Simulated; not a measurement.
Input:

MgH$_{2}$:
```yaml
crystal:
  lattice:
    - [4.48560, 0.00000, 0.00000]
    - [0.00000, 4.48560, 0.00000]
    - [0.00000, 0.00000, 2.99954]
  atoms:
    - { symbol: Mg, position: [0.50000, 0.50000, 0.50000] }
    - { symbol: Mg, position: [0.00000, 0.00000, 0.00000] }
    - { symbol: H, position: [0.69559, 0.69559, 0.00000] }
    - { symbol: H, position: [0.30441, 0.30441, 0.00000] }
    - { symbol: H, position: [0.80441, 0.19559, 0.50000] }
    - { symbol: H, position: [0.19559, 0.80441, 0.50000] }
```

This is the HSE06-relaxed structure. Tensor components refer to the Cartesian frame of this cell.

Question: All from the unnamed program at the HSE06 level (PAW), unless another level is named. Predict the band gap.

Answer: 4.83 eV (indirect).

Question: Predict the smallest direct gap on the standard path.

Answer: 5.79 eV.

Question: Predict the conduction-band minimum.

Answer: on the A–Z line, 21 % of the way from A (4 equivalent valleys).

Question: Predict the valence-band maximum.

Answer: close to the Γ–M line, near k = (0.15, 0.15, -0.04) and its symmetry equivalents. The band top is flat here: a sampled point on Γ–M lies only 0.01 eV lower, so the exact position is uncertain.

Space group P4_2/mnm (rutile). Symmetry was held in the HSE06 relaxation. The hybrid was solved on a coarse mesh, the path (only 3 steps per segment, so the smallest direct gap on it is an upper bound) and, where they were found, the r²SCAN edge points; its band edges are the extreme levels among these.

Potentials: the later of the program's two PAW sets.
